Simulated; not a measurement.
Vibrations of ThSb (Fm-3m) by finite displacements

```xyz
2
Lattice="0.0000 3.1590 3.1590 3.1590 0.0000 3.1590 3.1590 3.1590 0.0000" Properties=species:S:1:pos:R:3 pbc="T T T"
Th    0.0000    0.0000    0.0000
Sb    3.1590    3.1590    3.1590
```

Computed, not measured; unless marked otherwise by PBEsol, all-electron LAPW, scalar-relativistic. k mesh 10×10×10, Fermi-Dirac smearing of 0.100 eV, basis error target 1 meV/atom. The lattice is the database's; the atoms were relaxed by PAW.

Atoms are displaced by 0.01 Å in the smallest supercells that hold the wave vectors of a 2×2×2 mesh. Negative values stand for unstable modes.

Problem. What are the phonon energies at the solved wave vectors, in THz?

Solution. 

```csv
q,point,modes (THz)
0.000 0.000 0.000,Gamma,4.76 (×3)
0.500 0.000 0.000,L,"2.54 (×2), 2.65, 3.92 (×2), 4.14"
0.500 0.500 0.000,X,"1.23, 1.33 (×2), 4.52, 4.55 (×2)"
```

Problem. Is the structure dynamically stable at these wave vectors?

Solution. Yes, no mode is unstable there; wave vectors off this mesh aren't tested.

Problem. How do the optical zone-centre modes decompose, and which are active?

Solution. Point group m-3m: Γ_opt = T1u.

```csv
label,THz,activity,mostly
T1u,4.76,IR,Sb (66 %)
```

In a metal the activity is that of symmetry alone; free carriers screen the infrared modes.

Problem. How well do frozen-core PAW files reproduce these all-electron values?

Solution. With a cutoff of 420 eV and displacements of 0.0025 Å, the r.m.s. difference over the modes is 0.1 cm⁻¹; the largest difference is 41.0 (PAW) against 40.9 cm⁻¹ (LAPW).

Problem. The cell is scaled evenly to 62.103 and 63.995 Å³ (from 63.049), with free atoms relaxed and the shape held. What are the mode Grüneisen parameters γ = −d ln ω/d ln V?

Solution. For the highest mode, 162.8 cm⁻¹ in the small cell and 154.5 in the large one give γ ≈ 1.74. From the change of the dynamical matrix on each mode:

| point | cm⁻¹ | γ |
| --- | --- | --- |
| Gamma | 158.6 | 1.75 |
| L | 84.9 | 2.23 |
| L | 88.4 | 2.32 |
| L | 130.7 | 1.57 |
| L | 138.2 | 1.34 |
| X | 40.9 | -1.24 |
| X | 44.2 | -0.20 |
| X | 150.7 | 2.08 |
| X | 151.8 | 1.95 |

Weighted by the modes' heat capacities at 300 K, the mean on this mesh is 1.40; it moves with the q mesh, and a coarse one overweights the zone boundary. Rows under −0.05 (2 here) are modes that soften under compression and pull towards negative thermal expansion.

Keep in mind: responses of metals move with mesh and smearing; no spin-orbit coupling on heavy atoms; the frozen-core PAW files of the compared runs were fitted under PBE, their cores solved anew for this functional.

Time and hardware: of two of the runs behind this (PBEsol phonon), the shorter took 6.1 min of wall time and the longer 33 min, on one thread of Arm Neoverse V1. Launch command: `dft run input.yaml --threads 1 --pin off --max-ram 3072MiB --backend cpu --events-out ev --progress --plain --runs-dir out`. The hosts were shared, and the program was a development build.
